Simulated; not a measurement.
## How far is this Hf4Te from the hull?

Computed with an electronic-structure code, DFT PBE, scalar-relativistic, plane waves, PAW. Settings: cutoff 420 eV, Γ-centred meshes spaced at most about 0.3 Å⁻¹, and about 0.25 Å⁻¹ or finer for metals (2π included), Gaussian smearing. No spin polarisation.

Formation energies are uncorrected and refer to the elements' standard structures at the same level.

All energies are static (0 K, no zero-point motion). Spin–orbit coupling, which can matter for Hf and Te, is left out. The reference form of Te is held partly by dispersion forces, which this level lacks.

The competitors are the elements and 7 reference phases of this chemical system (from databases or known types: Hf2Te, Hf2Te3, Hf3Te2, Hf5Te4, HfTe2, HfTe3, HfTe5), relaxed at the same level; other known phases may be missing.

The candidate was reached from: CrGa4 type (Im-3m).

```yaml
crystal:
  lattice:
    - [-3.22950, 3.22950, 3.22950]
    - [3.22950, -3.22950, 3.22950]
    - [3.22950, 3.22950, -3.22950]
  atoms:
    - { symbol: Hf, position: [0.00000, 0.00000, 0.50000] }
    - { symbol: Hf, position: [0.00000, 0.50000, 0.00000] }
    - { symbol: Hf, position: [0.50000, 0.00000, 0.00000] }
    - { symbol: Hf, position: [0.50000, 0.50000, 0.50000] }
    - { symbol: Te, position: [0.00000, 0.00000, 0.00000] }
```

Question: Is it stable, and against what?

Answer: Not stable. Its formation energy is 0.675 eV/atom. The lowest competing mixture at this composition is this:

```
 phase       space group             source  share of atoms  ΔE_f (eV/atom)
    Hf                 -            element          0.5000         -0.0012
Hf3Te2  I4/mmm (No. 139)  Materials Project          0.5000          -0.601
```

The lowest database cell of Hf (-0.0012) lies slightly below the reference, hence the non-zero entry.

The mixture lies at -0.301 eV/atom, and the candidate lies 0.98 eV/atom above it. The candidate matches no cell in the subsets of the Crystallography Open Database and the Materials Project at hand. The margin is far too high for a likely synthesis.
